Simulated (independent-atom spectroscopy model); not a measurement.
# X-ray reflectivity of La₂O₃ / ZnO / Ni / Nb₂O₅ / InP

Simulated: specular X-ray reflectivity by Parratt recursion with Névot-Croce roughness and Henke factors; no beam divergence or background; θ is the grazing angle of incidence, not 2θ. Photon energy 6930.3 eV; layers from the top.

| layer | density (g/cm³) | thickness (nm) | roughness of its top (nm) |
| --- | --- | --- | --- |
| La₂O₃ | 6.39 | 47 | 0.55 |
| ZnO | 5.12 | 2.45 | 0.82 |
| Ni | 8.06 | 21.7 | 0.28 |
| Nb₂O₅ | 4.33 | 6.86 | 0.24 |
| InP | 4.81 | substrate | 0.31 |

```
θ (°)  log₁₀ R
 0.06    -0.03
 0.07    -0.03
 0.08    -0.04
 0.09    -0.04
  0.1    -0.04
 0.11    -0.05
 0.12    -0.05
 0.13    -0.06
 0.14    -0.06
 0.15    -0.07
 0.16    -0.08
 0.17    -0.08
 0.18    -0.09
 0.19    -0.09
  0.2    -0.10
 0.21    -0.11
 0.22    -0.11
 0.23    -0.12
 0.24    -0.13
 0.25    -0.14
 0.26    -0.15
 0.27    -0.16
 0.28    -0.17
 0.29    -0.19
  0.3    -0.20
 0.31    -0.22
 0.32    -0.24
 0.33    -0.26
 0.34    -0.29
 0.35    -0.33
 0.36    -0.37
 0.37    -0.43
 0.38    -0.49
 0.39    -0.57
  0.4    -0.66
 0.41    -0.75
 0.42    -0.83
 0.43    -0.88
 0.44    -0.95
 0.45    -1.10
```

The reflectivity stays below one half from 0.35° on. Away from its ends the grid shows no minima deeper than 0.02 in log₁₀ R, and log₁₀ R is -1.1 at 0.45°.
